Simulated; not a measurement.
KMnF$_{3}$ (cubic perovskite, Pm-3m) under volume change, r²SCAN (plane waves, PAW), atoms relaxed at each volume in a cell of fixed cubic shape.

```tsv
V (Å³/atom)	E − E(relaxed) (meV/atom)	P (GPa)	gap on the k-mesh (eV)
13.254	31.7	8.45	3.22
13.691	___	___	___
14.128	3.1	2.36	3.28
14.565	0.0	0.01	3.31
15.001	2.8	-1.99	3.35
15.438	___	___	___
15.875	22.6	-5.10	3.42
```

### Question
Complete the blanks.

### Answer

- 13.691, E − E(relaxed) (meV/atom): 13.3
- 13.691, P (GPa): 5.15
- 13.691, gap on the k-mesh (eV): 3.25
- 15.438, E − E(relaxed) (meV/atom): 10.5
- 15.438, P (GPa): -3.67
- 15.438, gap on the k-mesh (eV): 3.38

### Question
What does a third-order Birch–Murnaghan fit give for V₀, B₀ and B′?

### Answer
V₀ = 14.57 Å³/atom, B₀ = 72.1 GPa, B′ = 4.6.

### Question
How does the gap respond to pressure near equilibrium?

### Answer
dE_g/d ln V ≈ 1.1 eV, so dE_g/dP = −(dE_g/d ln V)/B₀ ≈ -15 meV/GPa (for the gap sampled on this mesh).

The first step of the workflow began from a Materials Project structure, measured or hypothetical; the Crystallography Open Database files this formula in space group No. 221, but the cells were not matched. Its standing as an ambient phase is unchecked. The cell was relaxed with r²SCAN under the symmetry of its start, as lowered by the spin order; its stability against distortions is not shown here. The final state is antiferromagnetic, chosen from 4 collinear starts compared on coarse meshes (ties went to the first, and starts can fall back to one state), not a proven ground state. Other orbital occupations within this spin state were not tried. No Hubbard U is applied.

Potentials: the later of the program's two PAW sets.
